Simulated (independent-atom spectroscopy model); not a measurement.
Calculated thin-foil intensities (RBEB ionisation, xraylib yields and rates) for an ideal detector. Only a fixed set of main lines is modelled (Kα, Kβ; from Sc Lℓ, Lη, Lα, Lβ1-4,6,15, Lγ1-3; from Gd Mα and Mβ, which are rough), and Siegbahn partners within 80 eV are merged at their weighted mean. Lines under 0.5 % are left out. Conditions: 100 keV beam, spectrum up to 10 keV.

Task: Every element of the compound shows at least one peak. Which elements are present, and in what ratio?

```
energy (keV)  relative intensity
       1.405               100.0
       1.449                34.2
       2.050                52.1
       2.127                24.2
       2.422                27.1
       2.525                13.8
       6.151                 3.1
       6.944                72.5
       7.058                0.84
       7.745                 5.9
       7.811                31.3
       7.909                0.74
       7.939                 8.1
       8.189                12.3
       8.266                 1.4
       9.088                 5.5
       9.362                 2.9
       9.412                 3.4
       9.419                0.73
       9.443                25.9
```

In this model the signal per atom, relative to the largest, is 0.738 for the peak at 1.405, 0.962 for the peak at 2.050, 1.00 for the peak at 2.422.

Result: Er₅BiPt₂. Assignments: 1.405 Er Mα1,2, 1.449 Er Mβ, 2.050 Pt Mα1,2, 2.127 Pt Mβ, 2.422 Bi Mα1,2, 2.525 Bi Mβ, 6.151 Er Lℓ, 6.944 Er Lα1,2, 7.058 Er Lη, 7.745 Er Lβ4, 7.811 Er Lβ1, 7.909 Er Lβ6, 7.939 Er Lβ3, 8.189 Er Lβ2,15, 8.266 Pt Lℓ, 9.088 Er Lγ1, 9.362 Pt Lα2, 9.412 Er Lγ2,3, 9.419 Bi Lℓ, 9.443 Pt Lα1. Intensity over signal per atom gives Er 100.0/0.738 ≈ 140, Pt 52.1/0.962 ≈ 54, Bi 27.1/1.00 ≈ 27, in the ratio 5 : 2 : 1.
